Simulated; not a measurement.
ScHg at 25 GPa (stress–strain coefficients): relaxed-ion elastic tensor

Computed with DFT PBEsol, scalar-relativistic, plane waves, PAW. Plane waves to 420 eV; Γ-centred k mesh 14×14×14; Fermi-Dirac smearing of 0.15 eV. No spin polarisation.

The cell, relaxed at 25 GPa:
```xyz
2
Lattice="3.2585 0.0000 0.0000 0.0000 3.2585 0.0000 0.0000 0.0000 3.2585" Properties=species:S:1:pos:R:3 pbc="T T T"
Sc    1.6293    1.6293    1.6293
Hg    0.0000    0.0000    0.0000
```

In a metal, frequencies and elastic constants depend on the k mesh and the smearing, soft modes and shear constants most. Spin–orbit coupling is left out, which can shift energies with elements as heavy as these. Other phases may be more stable at this pressure.

(1) Give the relaxed-ion elastic constants (GPa, Voigt order xx yy zz yz xz xy, on the axes of the cell above).

(2) Is the crystal stable against homogeneous strain?

(3) And the moduli of a polycrystal (Hill averages)?

## Answers

(1)
C11 = 211.5, C12 = 180.0, C13 = 180.0, C22 = 211.5, C23 = 180.0, C33 = 211.5, C44 = 97.8, C55 = 97.8, C66 = 97.8 GPa; the others vanish.

(2) Yes: the least eigenvalue of the tensor is 31.5 GPa.

(3) B = 191 GPa, G = 48 GPa, E = 134 GPa, ν = 0.38.

Cost: 1 run of about 2.8 core-minutes, on Arm Neoverse N1 (shared hosts).